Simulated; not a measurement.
Al4C3:
```
Al4C3
1.0
    1.66905     0.96363     8.32645
   -1.66905     0.96363     8.32645
    0.00000    -1.92726     8.32645
Al C
4 3
Cartesian
  0.00000   0.00000  21.73381
  0.00000   0.00000   3.24555
  0.00000   0.00000  17.64847
  0.00000   0.00000   7.33089
  0.00000   0.00000  19.56732
  0.00000   0.00000   5.41203
  0.00000   0.00000   0.00000
```

Relaxed with PBEsol. Special points in fractions of this cell's reciprocal vectors: Γ (0.000, 0.000, 0.000); T (0.500, 0.500, 0.500); H2 (0.824, 0.176, 0.500); H0 (0.500, -0.176, 0.176); L (0.500, 0.000, 0.000); S0 (0.338, -0.338, 0.000); S2 (0.662, 0.000, 0.338); F (0.500, 0.000, 0.500).

**Question.** List the band energies nearest the valence-band maximum at these points for PBEsol (plane waves, PAW).

**Answer.** In eV from the valence-band maximum; about four levels below and three above (degenerate sets whole), none deeper than 8.9 eV; points with the same levels are listed once.

```tsv
k	below	above
Γ	-0.80 -0.80 -0.36 0.00 0.00	3.01 4.06 5.47
T	-0.71 -0.71 -0.06 -0.06	3.27 4.87 5.48
H2	-3.27 -3.11 -2.15 -1.24	2.20 3.45 4.48
L	-2.68 -2.17 -1.88 -0.68	1.25 2.70 3.48
S0	-3.35 -2.91 -2.28 -1.24	2.20 3.44 4.38
F	-2.70 -1.94 -1.35 -0.88	1.36 2.37 3.66
```

Space group R-3m. The first step of the workflow began from a Materials Project structure, measured or hypothetical; the Crystallography Open Database files this formula in space group No. 166, but the cells were not matched. Whether it is the stable phase at ambient conditions was not checked. The PBEsol relaxation kept the symmetry of its start; whether a distortion lowers the energy is not shown.

Potentials: the later of the program's two PAW sets.
